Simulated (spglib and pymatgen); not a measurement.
## TaRh₃: a form to analyse

The cell below is in an arbitrary setting: basis, origin, orientation and order of atoms are not standard.

```
TaRh3
1.0
   -3.77875    -0.81535     3.87385
    2.02694    -4.25351    -2.78380
    1.38616    -2.42090     4.70831
Rh Ta
6 2
Direct
  0.75066   0.06837   0.87946
  0.25066   0.06837   0.87946
  0.25066   0.06837   0.37946
  0.75066   0.56837   0.37946
  0.25066   0.56837   0.87946
  0.25066   0.56837   0.37946
  0.75066   0.06837   0.37946
  0.75066   0.56837   0.87946
```

Reduce this cell to its standard setting and name the space group.

Cubic, point group m-3m, Pearson symbol cP4, Cu3Au type structure; the primitive cell holds 4 atoms. Sites, in one of the equivalent choices of origin:

Space group Pm-3m (No. 221); a = 3.870 Å, b = 3.870 Å, c = 3.870 Å, α = 90.00°, β = 90.00°, γ = 90.00°

```json
[
 {"atom": "Ta", "site": "1a", "symmetry": "m-3m", "x": "0.0000", "y": "0.0000", "z": "0.0000"},
 {"atom": "Rh", "site": "3c", "symmetry": "4/mm.m", "x": "0.0000", "y": "0.5000", "z": "0.5000"}
]
```

Coordinates from mp-1020 of the Materials Project (computed, not measured). Analysis: spglib and pymatgen, 0.01 Å.
